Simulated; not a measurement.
CaF$_{2}$:
```xyz
12
Lattice="5.9287 0.0000 0.0000 0.0000 3.5636 0.0000 0.0000 0.0000 6.9737" Properties=species:S:1:pos:R:3 pbc="T T T"
Ca     1.4772     0.8909     6.1988
Ca     4.4515     2.6727     0.7749
Ca     1.4871     2.6727     2.7119
Ca     4.4415     0.8909     4.2618
F      2.8391     0.8909     1.1477
F      3.0895     2.6727     5.8260
F      0.1252     2.6727     4.6345
F      5.8035     0.8909     2.3391
F      3.8103     2.6727     2.9716
F      2.1184     0.8909     4.0021
F      5.0827     0.8909     6.4585
F      0.8460     2.6727     0.5152
```

Cartesian axes are those of the cell as given.

**Question.** Give the high-frequency dielectric tensor and the Born effective charge tensors of the independent atoms from DFPT, DFT-r²SCAN with PAW potentials.

**Answer.** 
ε∞:
```
2.32  0.00  0.00
0.00  2.33  0.00
0.00  0.00  2.34
```
Z* of atom 1 (Ca), rows: field, columns: displacement, in e:
```
 2.36   0.00  -0.03
 0.00   2.37   0.00
-0.05   0.00   2.40
```
Z* of atom 5 (F), rows: field, columns: displacement, in e:
```
-1.21   0.00  -0.01
 0.00  -1.22   0.00
 0.01   0.00  -1.13
```
Z* of atom 9 (F), rows: field, columns: displacement, in e:
```
-1.16   0.00  -0.05
 0.00  -1.15   0.00
-0.05   0.00  -1.27
```

Static charges for comparison (Bader): Ca1 +1.69, F5 -0.85, F9 -0.83 e. Born charges measure polarisation by displacement and can exceed these by far.

Space group Pnma. The first step of the workflow began from a Materials Project structure, measured or hypothetical; the Crystallography Open Database copy checked does not list it. It is not the phase usual at ambient conditions (space group No. 225). Symmetry was held in the r²SCAN relaxation; its stability against distortions is not shown here.

Potentials: the earlier of the program's two PAW sets. The files were generated under PBE; for other functionals the program regenerates the frozen cores, and for LDA and PBEsol the local potential too.
